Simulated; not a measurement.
**Relaxing FrI (CsCl-type structure)**

Level of theory: DFT, PBEsol, scalar-relativistic, no spin polarisation; plane waves to 600 eV with PAW datasets, Γ-centred 6×6×6 mesh, 0.05 eV Gaussian smearing; PAW files: the program's generated set soft_2.

The cell came from substitution into a structure type; no database entry of this phase was matched, which doesn't show that none exists.

Starting cell:

```xyz
2
Lattice="4.9891 0.0000 0.0000 0.0000 4.9891 0.0000 0.0000 0.0000 4.9891" Properties=species:S:1:pos:R:3 pbc="T T T"
Fr    0.0000    0.0000    0.0000
I     2.4945    2.4945    2.4945
```

The steps in volume:

| run | level | k-mesh | kind | V (Å³/atom) | P (GPa) | E − E(final) (meV/atom) | gap on the mesh (eV) |
| --- | --- | --- | --- | --- | --- | --- | --- |
| 1 | PBEsol | 6×6×6 | fixed cell | 62.09 | -1.7 | 81.6 | 2.83 |
| 2 | PBEsol | 6×6×6 | fixed cell | 61.41 | -1.6 | 74.6 | 2.84 |
| 3 | PBEsol | 6×6×6 | fixed cell | 58.34 | -1.5 | 44.5 | 2.94 |
| 4 | PBEsol | 6×6×6 | fixed cell | 55.42 | -1.3 | 19.3 | 3.04 |
| 5 | PBEsol | 6×6×6 | fixed cell | 52.65 | -0.9 | 0.0 | 3.16 |

At this volume the pressure is -0.95 GPa; it isn't quite the equilibrium of this level of theory.

The final structure (symmetry read at 0.01 Å). The structure is cubic, space group Pm-3m (No. 221). Conventional cell: a = 4.722 Å, b = 4.722 Å, c = 4.722 Å, α = 90.00°, β = 90.00°, γ = 90.00°. Fr (site symmetry m-3m) is surrounded by 8 I at 4.09 Å. I (site symmetry m-3m) is surrounded by 8 Fr at 4.09 Å. (Shells end 15 % past the nearest neighbour.)

```
atom  site  symmetry       x       y       z
  Fr    1a      m-3m  0.0000  0.0000  0.0000
   I    1b      m-3m  0.5000  0.5000  0.5000
```

At the final geometry the gap, band path included, is 3.16 eV. The runs in the table took roughly 1.6 core-minutes.

**Why it comes out so.**

Formal charges Fr⁺, I⁻ balance and leave closed shells on every ion, so a band insulator is expected, and the gap is 3.16 eV.

Within 0.6 eV of the edges the projected states are 98 % I 5p at the top of the valence band and 78 % Fr 7s at the bottom of the conduction band. The lowest excitation takes an electron from I back to Fr, as in ionic insulators.

Semilocal functionals underestimate band gaps, commonly by a third or more. Scalar-relativistic only: spin–orbit splittings of the heavy atoms' levels are missing.
